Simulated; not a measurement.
Input file for the program:

Input:
```yaml
crystal:
  lattice:
    - [0.0, 4.1736192591, 4.4745948942]
    - [2.4797076837, 0.0, 4.4745948942]
    - [2.4797076837, 4.1736192591, 0.0]
  atoms:
    - { symbol: Al, position: [0.0830898216, 0.4169101784, 0.0830898216] }
    - { symbol: Al, position: [0.4169101784, 0.0830898216, 0.4169101784] }
    - { symbol: Al, position: [0.1669101784, 0.8330898216, 0.1669101784] }
    - { symbol: Al, position: [0.8330898216, 0.1669101784, 0.8330898216] }
    - { symbol: W, position: [0.75, 0.75, 0.75] }
    - { symbol: W, position: [0.5, 0.5, 0.5] }
kpoints:
  mp_grid: { grid: [11, 11, 11] }
basis: { xc_grid: 2 }
hamiltonian:
  xc: pbe
  pseudopotentials: { paw: { folder: ./paw }, kind: paw }
scf:
  occupations: { method: gaussian, width: 0.1 }
relax:
  f_tol: 0.01
  max_steps: 60
  cell: { stress_tol: 0.015 }
output: { eigenvalues: true }
```

Output (shortened):

```
Pseudopotential: Al, paw, valence charge 3
Pseudopotential: W, paw, valence charge 14
Functional definition: PBE
Crystal: 6 atoms, lattice volume = 92.618 Å³
Basis set: ecut = 420 eV, 1811 PW (Γ), exchange–correlation on 90×72×72 points (8 copies of the dense FFT grid, shifted against one another)
Bands: 26, of which v1, the nominal top of the filled ones, is band 20 counted from 1 (19 counted from 0)
Symmetry: 8 space group operations
Space group: Fddd (ITA 70), of the structure as read, at distance tolerance 4.5e-5 Å
k-points: 216 of 1331
SCF iter   1: F=—  HF=-22923.373898 eV  |F-HF|=—  |Δ(HF+E_count)|=         —  Δρ=5.51e-2  dr2=4.16e0  ethr=3.10e-3  ⟨swp⟩=6.2  Hψ=27604  notcnv=0
preconditioner: auto → Kerker (q_TF=auto, 2.372 Å⁻¹)
SCF iter   2: F=—  HF=-22922.519559 eV  |F-HF|=—  |Δ(HF+E_count)|=   8.54e-1  Δρ=2.88e-2  dr2=9.64e-1  ethr=3.10e-3  ⟨swp⟩=2.3  Hψ=10311  notcnv=0  defer=308
SCF iter   3: F=—  HF=-22922.241040 eV  |F-HF|=—  |Δ(HF+E_count)|=   2.79e-1  Δρ=5.10e-3  dr2=3.15e-2  ethr=2.41e-3  ⟨swp⟩=2.1  Hψ=8310  notcnv=0  defer=308
SCF iter   4: F=—  HF=-22922.232036 eV  |F-HF|=—  |Δ(HF+E_count)|=   9.00e-3  Δρ=1.48e-3  dr2=2.56e-3  ethr=7.88e-5  ⟨swp⟩=2.1  Hψ=8397  notcnv=0  defer=306
SCF iter   5: F=—  HF=-22922.231247 eV  |F-HF|=—  |Δ(HF+E_count)|=   7.89e-4  Δρ=1.48e-4  dr2=3.29e-5  ethr=6.40e-6  ⟨swp⟩=2.9  Hψ=9640  notcnv=0  defer=306
SCF iter   6: F=—  HF=-22922.231242 eV  |F-HF|=—  |Δ(HF+E_count)|=   4.84e-6  Δρ=3.15e-5  dr2=1.17e-6  ethr=8.24e-8  ⟨swp⟩=2.1  Hψ=7416  notcnv=0  defer=306
SCF iter   7: F=-22922.231242 eV  HF=-22922.231242 eV  |F-HF|=1.14e-8  |Δ(HF+E_count)|=   3.13e-7  Δρ=3.38e-6  dr2=1.74e-8  ethr=2.50e-10  ⟨swp⟩=9.9  Hψ=24895  notcnv=0
SCF 1 converged in 7 iterations: F = -22922.231242 eV  dr2 = 1.74e-8
relax step   1: F+E_penalty+E_count = -22922.23124181 eV  Δ(F+E_penalty+E_count) = +0.000e0 eV  max|allowed force component| = 2.552e-3 eV/Å  Δτ_max = 0.0000 Å  P = -0.004 GPa  Ω = 92.618 Å³  (7 SCF iters, dr2 threshold 1.00e-7 eV, accepted)
Crystal: 6 atoms, lattice volume = 92.612 Å³
iter 1 solved again at ethr=5.98e-9 eV; its pass at ethr=3.10e-3 eV (dr2=2.39e-6 eV) is discarded
SCF iter   1: F=—  HF=-22922.231242 eV  |F-HF|=—  |Δ(HF+E_count)|=         —  Δρ=5.05e-5  dr2=3.30e-6  ethr=5.98e-9  ⟨swp⟩=2.0  Hψ=27133  notcnv=0
preconditioner: auto → Kerker (q_TF=auto, 2.372 Å⁻¹)
SCF iter   2: F=—  HF=-22922.231246 eV  |F-HF|=—  |Δ(HF+E_count)|=   4.14e-6  Δρ=2.59e-5  dr2=9.53e-7  ethr=5.98e-9  ⟨swp⟩=1.1  Hψ=5693  notcnv=0
SCF iter   3: F=—  HF=-22922.231245 eV  |F-HF|=—  |Δ(HF+E_count)|=   3.31e-7  Δρ=3.64e-6  dr2=2.28e-8  ethr=2.38e-9  ⟨swp⟩=2.5  Hψ=8168  notcnv=0
iter 4 did not close the SCF: its close was put off for the readings that it lacked (scf_convergence_deferred on its scf_iter line)
SCF iter   4: F=-22922.231245 eV  HF=-22922.231245 eV  |F-HF|=4.18e-10  |Δ(HF+E_count)|=   7.67e-9  Δρ=8.62e-7  dr2=6.83e-10  ethr=5.70e-11  ⟨swp⟩=2.0  Hψ=8080  notcnv=0
iter 5 did not close the SCF: its close was put off for the readings that it lacked (scf_convergence_deferred on its scf_iter line)
SCF iter   5: F=-22922.231245 eV  HF=-22922.231245 eV  |F-HF|=3.64e-12  |Δ(HF+E_count)|=  1.75e-10  Δρ=1.18e-7  dr2=9.85e-12  ethr=1.71e-12  ⟨swp⟩=2.4  Hψ=7742  notcnv=0
SCF iter   6: F=-22922.231245 eV  HF=-22922.231245 eV  |F-HF|=3.64e-12  |Δ(HF+E_count)|=  3.64e-12  Δρ=1.84e-8  dr2=3.57e-13  ethr=1.00e-12  ⟨swp⟩=1.1  Hψ=12177  notcnv=0
SCF 2 converged in 6 iterations: F = -22922.231245 eV  dr2 = 3.57e-13
relax step   2: F+E_penalty+E_count = -22922.23124537 eV  Δ(F+E_penalty+E_count) = -3.559e-6 eV  max|allowed force component| = 9.511e-5 eV/Å  Δτ_max = 0.0003 Å  P = +0.004 GPa  Ω = 92.612 Å³  energy of the carried Pulay correction = +1.988e-6 eV  (6 SCF …
Crystal: 6 atoms, lattice volume = 92.613 Å³
iter 1 solved again at ethr=3.17e-10 eV; its pass at ethr=3.10e-3 eV (dr2=1.27e-7 eV) is discarded
SCF iter   1: F=—  HF=-22922.231242 eV  |F-HF|=—  |Δ(HF+E_count)|=         —  Δρ=1.61e-5  dr2=2.37e-7  ethr=3.17e-10  ⟨swp⟩=2.7  Hψ=28933  notcnv=0
preconditioner: auto → Kerker (q_TF=auto, 2.372 Å⁻¹)
SCF iter   2: F=—  HF=-22922.231247 eV  |F-HF|=—  |Δ(HF+E_count)|=   4.83e-6  Δρ=8.37e-6  dr2=7.00e-8  ethr=3.17e-10  ⟨swp⟩=1.9  Hψ=7538  notcnv=0
iter 3 did not close the SCF: its close was put off for the readings that it lacked (scf_convergence_deferred on its scf_iter line)
SCF iter   3: F=-22922.231247 eV  HF=-22922.231247 eV  |F-HF|=3.57e-10  |Δ(HF+E_count)|=   2.28e-8  Δρ=1.04e-6  dr2=8.70e-10  ethr=1.75e-10  ⟨swp⟩=2.7  Hψ=8584  notcnv=0
iter 4 did not close the SCF: its close was put off for the readings that it lacked (scf_convergence_deferred on its scf_iter line)
SCF iter   4: F=-22922.231247 eV  HF=-22922.231247 eV  |F-HF|=3.64e-12  |Δ(HF+E_count)|=  2.51e-10  Δρ=1.10e-7  dr2=6.63e-12  ethr=2.18e-12  ⟨swp⟩=2.3  Hψ=9429  notcnv=0
iter 5 did not close the SCF: its close was put off for the readings that it lacked (scf_convergence_deferred on its scf_iter line)
SCF iter   5: F=-22922.231247 eV  HF=-22922.231247 eV  |F-HF|=1.09e-11  |Δ(HF+E_count)|=  3.64e-12  Δρ=1.88e-8  dr2=2.46e-13  ethr=1.00e-12  ⟨swp⟩=1.0  Hψ=5616  notcnv=0
iter 6 did not close the SCF: its close was put off for the readings that it lacked (scf_convergence_deferred on its scf_iter line)
SCF iter   6: F=-22922.231247 eV  HF=-22922.231247 eV  |F-HF|=1.09e-11  |Δ(HF+E_count)|=  3.64e-12  Δρ=2.93e-9  dr2=6.87e-15  ethr=1.00e-12  ⟨swp⟩=1.0  Hψ=5616  notcnv=0
SCF iter   7: F=-22922.231247 eV  HF=-22922.231247 eV  |F-HF|=7.28e-12  |Δ(HF+E_count)|=  1.09e-11  Δρ=5.72e-10  dr2=2.89e-16  ethr=1.00e-12  ⟨swp⟩=1.0  Hψ=12096  notcnv=0
SCF 3 converged in 7 iterations: F = -22922.231247 eV  dr2 = 2.89e-16
relax step   3: F+E_penalty+E_count = -22922.23124697 eV  Δ(F+E_penalty+E_count) = -1.597e-6 eV  max|allowed force component| = 8.650e-5 eV/Å  Δτ_max = 0.0000 Å  P = +0.001 GPa  Ω = 92.613 Å³  energy of the carried Pulay correction = +1.530e-6 eV  (7 SCF iters, accepted)
Crystal: 6 atoms, lattice volume = 92.613 Å³
iter 1 solved again at ethr=3.73e-8 eV; its pass at ethr=3.10e-3 eV (dr2=1.49e-5 eV) is discarded
SCF iter   1: F=—  HF=-22922.231240 eV  |F-HF|=—  |Δ(HF+E_count)|=         —  Δρ=3.63e-7  dr2=2.63e-11  ethr=3.73e-8  ⟨swp⟩=2.6  Hψ=39925  notcnv=0
preconditioner: auto → Kerker (q_TF=auto, 2.372 Å⁻¹)
SCF iter   2: F=—  HF=-22922.231245 eV  |F-HF|=—  |Δ(HF+E_count)|=   5.13e-6  Δρ=1.80e-7  dr2=5.35e-12  ethr=1.00e-12  ⟨swp⟩=3.1  Hψ=12053  notcnv=0
iter 3 did not close the SCF: its close was put off for the readings that it lacked (scf_convergence_deferred on its scf_iter line)
SCF iter   3: F=-22922.231245 eV  HF=-22922.231245 eV  |F-HF|=3.64e-12  |Δ(HF+E_count)|=  7.28e-12  Δρ=8.97e-8  dr2=1.32e-12  ethr=1.00e-12  ⟨swp⟩=1.0  Hψ=5616  notcnv=0
iter 4 did not close the SCF: its close was put off for the readings that it lacked (scf_convergence_deferred on its scf_iter line)
SCF iter   4: F=-22922.231245 eV  HF=-22922.231245 eV  |F-HF|=7.28e-12  |Δ(HF+E_count)|=  3.64e-12  Δρ=6.54e-9  dr2=2.56e-14  ethr=1.00e-12  ⟨swp⟩=1.0  Hψ=5616  notcnv=0
iter 5 did not close the SCF: its close was put off for the readings that it lacked (scf_convergence_deferred on its scf_iter line)
SCF iter   5: F=-22922.231245 eV  HF=-22922.231245 eV  |F-HF|=7.28e-12  |Δ(HF+E_count)|=  3.64e-12  Δρ=2.06e-9  dr2=4.07e-15  ethr=1.00e-12  ⟨swp⟩=1.0  Hψ=5616  notcnv=0
iter 6 did not close the SCF: its close was put off for the readings that it lacked (scf_convergence_deferred on its scf_iter line)
SCF iter   6: F=-22922.231245 eV  HF=-22922.231245 eV  |F-HF|=3.64e-12  |Δ(HF+E_count)|=  1.09e-11  Δρ=9.08e-10  dr2=6.25e-16  ethr=1.00e-12  ⟨swp⟩=1.0  Hψ=5616  notcnv=0
SCF iter   7: F=-22922.231245 eV  HF=-22922.231245 eV  |F-HF|=1.82e-11  |Δ(HF+E_count)|=  1.46e-11  Δρ=3.38e-10  dr2=9.40e-17  ethr=1.00e-12  ⟨swp⟩=1.0  Hψ=12096  notcnv=0
SCF 4 converged in 7 iterations: F = -22922.231245 eV  dr2 = 9.40e-17
relax step   4: F+E_penalty+E_count = -22922.23124508 eV  Δ(F+E_penalty+E_count) = +1.890e-6 eV  max|allowed force component| = 8.696e-5 eV/Å  Δτ_max = 0.0000 Å  P = +0.001 GPa  Ω = 92.613 Å³  stress off target by 1.22e-3 GPa  SCF on the basis re-selected at …
basis re-selected at this cell: Δ(F+E_penalty+E_count) = +1.890e-6 eV, ΔP =  0.000 GPa vs the last step
the relaxation is at rest under the 8 symmetry operations that the run kept from its start: a minimum is not shown …
SCF converged after 7 iterations
Stability not checked: this state was not tested for a lower state beside it, because too few of the mixer's solves of this state at the end of the SCF gave a …
Free energy (F): -22922.231245 eV
Harris-Foulkes:  -22922.231245 eV  (|F-HF|=1.82e-11)
Internal energy: -22922.219705 eV  (E = F + TS)
E sigma→0 (E₀):  -22922.225475 eV
Entropy (-TS):   -0.011540 eV (-1.923 meV/atom)
Fermi energy:    12.443525 eV
--- Per-component energies (eV) ---
  E_band       = -319.438503
  E_kinetic    = 936.130553
  E_local      = -2117.130858  (includes V_loc(G=0)·N_el)
  E_nonlocal   = -8.998564
  E_hartree    = 894.908319
  E_xc         = -687.118971
  E_vxc        = -580.652126  (∫ρ·V_xc dr)
  E_paw        = -19033.855622  (= ΣΔE_a)
  E_vpaw       = -338.604434  (= ΣTr[D̂ρ^β])
  E_aug_tail   = 0.000288  (compensation charges beyond the density's cutoff)
  E_ewald      = -2906.154849
  E_smearing   = -0.011540  (= −TS)
  E_closure    = 0.000000  (closes the sum)
  Σ components = -22922.231245   (vs F -22922.231245, Δ=0.00e0)
  [band-id]    e_kinetic+e_local+e_nonlocal+2·e_hartree+e_vxc+e_vpaw+e_augmentation_tail = -319.438504   (vs E_band -319.438503, Δ=-3.55e-7)
--- Forces (eV/Å), atoms counted from 1 ---
  atom   1  Al     0.00000000     0.00008696     0.00000000
  atom   2  Al     0.00000000    -0.00008696     0.00000000
  atom   3  Al     0.00000000    -0.00008696     0.00000000
  atom   4  Al     0.00000000     0.00008696     0.00000000
  atom   5  W      0.00000000     0.00000000     0.00000000
  atom   6  W      0.00000000     0.00000000     0.00000000
  max |Σ_I F_I| component: 0.00e0 eV/Å
--- Stress (GPa, compression-positive) ---
        0.001217       0.000000       0.000000
        0.000000       0.001207       0.000000
        0.000000       0.000000       0.000757
  P = ⅓ Tr σ = 0.0011 GPa (0.011 kbar)
--- Band table (eV; the first three rows and the last of 216) ---
  k-point 0: bands = ["-60.8353", "-60.8259", "-25.1594", "-25.1312", "-25.0428", "-25.0341", "-24.9933", "-24.9762", "2.3317", "7.4355", "8.9170", "9.0687", "9.6575", "9.8047", "10.1927", "10.5912", "10.6696", "10.8013", "11.7496", "12.0057", "12.9806", …
  k-point 1: bands = ["-60.8352", "-60.8261", "-25.1586", "-25.1309", "-25.0447", "-25.0351", "-24.9918", "-24.9763", "2.4283", "7.4314", "8.5798", "9.0348", "9.2677", "10.2500", "10.4259", "10.5872", "10.7281", "10.8159", "11.6671", "11.9904", "12.6573", …
  k-point 2: bands = ["-60.8348", "-60.8265", "-25.1569", "-25.1294", "-25.0521", "-25.0352", "-24.9887", "-24.9765", "2.7149", "7.3823", "7.9721", "8.7904", "9.1732", "10.1341", "10.3213", "10.7612", "11.0261", "11.2685", "11.6213", "11.9622", "12.3195", …
  k-point 215: bands = ["-60.8307", "-60.8305", "-25.1114", "-25.1071", "-25.0910", "-25.0868", "-24.9730", "-24.9728", "4.4132", "4.4146", "8.0666", "8.3384", "9.8112", "10.0647", "10.5008", "10.6228", "11.2906", "11.3005", "11.9016", "11.9816", "13.1977", …
--- Relaxed structure (3 steps of the walk, 3 accepted, 1 SCFs on fresh bases) ---
  F+E_penalty+E_count = -22922.23124508 eV   max|allowed force component| = 8.696e-5 eV/Å   (the final SCF, on the basis selected at the relaxed cell)
  cell:  # Å, volume = 92.6135 Å³
    - [0.0, 4.173782427994658, 4.474904524381601]
    - [2.47930915219406, 0.0, 4.474904524381601]
    - [2.47930915219406, 4.173782427994658, 0.0]
  atoms:
    - { symbol: Al, position: [0.08312378543045346, 0.41687621456954654, 0.08312378543045346] }
    - { symbol: Al, position: [0.4168762145695467, 0.08312378543045329, 0.4168762145695467] }
    - { symbol: Al, position: [0.1668762145695466, 0.8331237854304534, 0.1668762145695466] }
    - { symbol: Al, position: [0.8331237854304536, 0.16687621456954638, 0.8331237854304536] }
    - { symbol: W, position: [0.7500000000000001, 0.7500000000000001, 0.7500000000000003] }
    - { symbol: W, position: [0.5000000000000001, 0.4999999999999999, 0.5] }
```

Cost: about 110 core-seconds (a rough figure) on shared cores.

The start of the workflow was typed in or built on a structure type; neither database checked (COD, Materials Project) lists it. Its standing as an ambient phase is unchecked. Symmetry was held in the PBE relaxation; its stability against distortions is not shown here. No spin polarisation was allowed. Spin–orbit coupling is left out wherever it is not named.

Potentials: the earlier of the program's two PAW sets.

The program is a plane-wave DFT code.
